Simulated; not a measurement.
## LuRuGe

The computed numbers are results of r²SCAN, scalar-relativistic (no spin polarisation) in a plane-wave PAW code at 500 eV, Γ-centred 4×6×4 mesh, 0.05 eV Gaussian smearing. The datasets are the program's generated set soft_2.

```
Lu Ge Ru
1.0
     6.88244    0.00000    0.00000
     0.00000    4.32142    0.00000
     0.00000    0.00000    7.17986
Lu Ge Ru
4 4 4
Cartesian
  3.3814 1.0804 2.2177
  0.0598 3.2411 5.8076
  6.8226 1.0804 1.3723
  3.5010 3.2411 4.9622
  5.4692 1.0804 4.3687
  4.8544 3.2411 0.7788
  2.0280 1.0804 6.4010
  1.4132 3.2411 2.8111
  1.0801 1.0804 4.0260
  2.3611 3.2411 0.4361
  4.5213 1.0804 6.7438
  5.8023 3.2411 3.1539
```

The chain of runs began from a cell as deposited in COD, expanded in volume.

The cell has space group Pnma (read at 0.01 Å). In it the stress is -0.01, 0.01, -0.02, 0.00, 0.00, 0.00 GPa and the largest force component 0.005 eV/Å. Each change below starts from this cell, without further relaxation. Stress is in GPa, positive in compression, in the order xx, yy, zz, yz, xz, xy; energies are counted from the cell above and are free energies with the smearing's entropy, which match forces and stress in a metal.

Problem. What happens when atom 12 (Ru) is moved by 0.08 Å along x?

Solution. The energy changes by 31.5 meV per cell, and the force on it along the shift is -0.818 eV/Å (−F/u = 10.22 eV/Å²). Stress: 0.68, 0.08, -0.11, 0.00, 0.02, 0.00.
| atom | Fx (eV/Å) | Fy | Fz |
| --- | --- | --- | --- |
| Lu1 | -0.022 | 0.000 | -0.011 |
| Lu2 | 0.002 | 0.000 | 0.062 |
| Lu3 | 0.014 | 0.000 | -0.047 |
| Lu4 | 0.015 | 0.000 | 0.010 |
| Ge5 | 0.069 | 0.000 | -0.078 |
| Ge6 | 0.030 | 0.000 | 0.079 |
| Ge7 | -0.010 | 0.000 | -0.020 |
| Ge8 | 0.431 | 0.000 | -0.061 |
| Ru9 | 0.139 | 0.000 | 0.055 |
| Ru10 | 0.097 | 0.000 | 0.021 |
| Ru11 | 0.053 | 0.000 | -0.013 |
| Ru12 | -0.818 | 0.000 | 0.003 |
In a harmonic crystal the energy would rise by −½F·u = ½ × 10.22 × 0.08² eV = 32.7 meV, close to the run's value; the rest is anharmonic or numerical.

Problem. A single strain component, atoms carried along, gave the stress -0.01, 0.04, -0.01, 0.70, 0.00, 0.00. Which component, and about how large?

Solution. An engineering strain of -1 % in yz; the energy changes by 4.7 meV per cell.

Problem. All atoms and the cell are disturbed at random:
```xyz
12
Lattice="6.9126 -0.0514 0.0018 -0.0323 4.2541 -0.0118 0.0019 -0.0196 7.2391" Properties=species:S:1:pos:R:3 pbc="T T T"
Lu    3.3813    0.9881    2.2283
Lu    0.0683    3.1845    5.8556
Lu    6.8055    1.0062    1.3904
Lu    3.5489    3.1371    4.9838
Ge    5.5232    1.0573    4.4077
Ge    4.8796    3.1551    0.7495
Ge    2.0063    1.0082    6.4197
Ge    1.3917    3.2268    2.8615
Ru    1.0525    1.0223    4.0910
Ru    2.3002    3.1901    0.4288
Ru    4.5285    1.0047    6.7935
Ru    5.8072    3.1181    3.1653
```
Give the energy change, the stress and the forces.

Solution. 183.1 meV per cell; stress 0.13, 3.04, 0.01, 0.25, -0.11, 1.32 GPa.
```
atom  Fx (eV/Å)      Fy      Fz
 Lu1      0.174   0.448  -0.102
 Lu2     -0.250  -0.061   0.021
 Lu3      0.407   0.201  -0.011
 Lu4     -0.298   0.051   0.179
 Ge5     -0.446  -0.743   0.159
 Ge6     -0.415  -0.143   0.155
 Ge7      0.361   0.333   0.231
 Ge8      0.094  -0.918  -0.305
 Ru9      0.259   0.607  -0.214
Ru10      0.365  -0.272   0.115
Ru11     -0.162   0.044  -0.096
Ru12     -0.089   0.454  -0.132
```

Scalar-relativistic only: spin–orbit splittings of the heavy atoms' levels are missing.

Timing: 4 timed runs behind this (r2SCAN single point; inputs of 12 atoms) took 22 to 91 s of wall time each, on 4 threads of Intel Xeon Platinum 8581C (Emerald Rapids). Launch command: `dft run input.yaml --threads 4 --pin off --max-ram 8192MiB --backend cpu --events-out ev --progress --plain --runs-dir out`. The hosts were shared, so the times are rough. The program was a development build.
